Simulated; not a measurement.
An elastic tensor (GPa, Voigt order, standard axes) from DFT-PBEsol with PAW potentials:

```
930  186  133  0.0  0.0  0.0
186  930  133  0.0  0.0  0.0
133  133  861  0.0  0.0  0.0
0.0  0.0  0.0  500  0.0  0.0
0.0  0.0  0.0  0.0  500  0.0
0.0  0.0  0.0  0.0  0.0  372
```

**Question.** Pick the material that matches.
A) SnC, wurtzite
B) C, P6_122 (C on 6b)
C) BAs, P6_422 (B on 3c, As on 3d)
D) BAs, P-6m2 (B on 1a, As on 1f)

**Answer.** B, C, P6_122 (C on 6b)

The start of the workflow was typed in or built on a structure type; neither database checked (COD, Materials Project) lists it. It is not the phase usual at ambient conditions (space group No. 194, 227). The PBEsol relaxation kept the symmetry of its start; phonons on a q-mesh show no instability.

Potentials: the earlier of the program's two PAW sets. The files were generated under PBE; for other functionals the program regenerates the frozen cores, and for LDA and PBEsol the local potential too.
